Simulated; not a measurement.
Ba (bcc, W type)

```cif
data_Ba
_chemical_formula_sum 'Ba1'
_space_group_name_H-M_alt 'P 1'
_space_group_IT_number 1
_cell_length_a 4.22666
_cell_length_b 4.22666
_cell_length_c 4.22666
_cell_angle_alpha 109.471
_cell_angle_beta 109.471
_cell_angle_gamma 109.471
loop_
_space_group_symop_operation_xyz
  'x, y, z'
loop_
_atom_site_label
_atom_site_type_symbol
_atom_site_fract_x
_atom_site_fract_y
_atom_site_fract_z
_atom_site_occupancy
Ba1 Ba 0.00000 0.00000 0.00000 1
```

E(V) scan at fixed shape, V₀ the volume above. Symmetry pins the atoms to their sites.

The numbers are results of PBEsol (plane waves to 420 eV, PAW, scalar-relativistic), not measurements. k mesh 14×14×14 (Γ-centred), Fermi-Dirac smearing 0.05 eV. Energies are smeared free energies. Ba was relaxed with its symmetry unable to fall. The relaxation of Ba began in Cmcm and ended in this group. ΔE is measured from the relaxed starting cell. The last digit holds for this mesh only.

```csv
V (Å³/atom),ΔE (meV/atom)
52.313,19.1
53.476,11.9
54.638,6.5
55.801,2.8
56.963,0.7
58.126,0.0
59.288,0.7
60.451,2.6
61.613,5.6
62.776,9.7
63.938,14.7
```

Q: What is the fitted pressure derivative B₀′?

A: 2.9.

Q: What bulk modulus B₀ follows from a third-order Birch-Murnaghan fit?

A: 9.2 GPa.

(Under strain, the slope of the energy per volume gives the stress and its curvature an elastic modulus.)
